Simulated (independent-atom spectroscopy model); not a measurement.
Model calculation of the refractive index n = 1 − δ + i β from Henke atomic scattering factors, independent atoms; the tables cover 30 eV to 30 keV.

The intended calculation: Ho₂Sb₅, density 7.854 g/cm³, photon energy 5414.7 eV.

Q: This was typed. What does the program do?

```yaml
formula: Ho2Sb5
density: 7854   # g/cm3
photon_energy: 5414.7   # eV
```

A: It runs and returns δ = 4.332e-02, β = 8.149e-03. The density was typed in kg/m³, 1000 times too large, and δ and β scale with it. The sound input gives δ = 4.332e-05 and β = 8.149e-06.
